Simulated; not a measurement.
Data:

Ba (fcc, Cu type)

```cif
data_Ba4
_chemical_formula_sum 'Ba4'
_space_group_name_H-M_alt 'Fm-3m'
_space_group_IT_number 225
_space_group_name_Hall '-F 4 2 3'
_cell_length_a 6.15538
_cell_length_b 6.15538
_cell_length_c 6.15538
_cell_angle_alpha 90.000
_cell_angle_beta 90.000
_cell_angle_gamma 90.000
loop_
_atom_site_label
_atom_site_type_symbol
_atom_site_symmetry_multiplicity
_atom_site_Wyckoff_symbol
_atom_site_fract_x
_atom_site_fract_y
_atom_site_fract_z
_atom_site_occupancy
Ba1 Ba 4 a 0.00000 0.00000 0.00000 1
```
(The calculation used a cell of 1 atom; values per cell refer to that cell.)

This relaxed cell (volume V₀) is scaled evenly in all directions, its shape held. Symmetry pins the atoms to their sites.

Computed with PBEsol (plane waves to 420 eV, PAW, scalar-relativistic). k mesh 13×13×13 (Γ-centred), Fermi-Dirac smearing 0.05 eV. Energies are smeared free energies. Stress and pressure are positive under compression. Ba was relaxed with its symmetry unable to fall. This structure of Ba comes from the Materials Project and wasn't matched to a measured cell, so whether it has been observed is unchecked; the measured ambient cells at hand have space group No. 229. ΔE is measured from the relaxed starting cell.

The scan covers V/V₀ from 0.940 to 1.060 in 9 points.

Question: What is the fitted pressure derivative B₀′?

Answer: 3.2.

Question: What bulk modulus B₀ follows from a third-order Birch-Murnaghan fit?

Answer: 8.2 GPa.

(Under strain, the slope of the energy per volume gives the stress and its curvature an elastic modulus.)
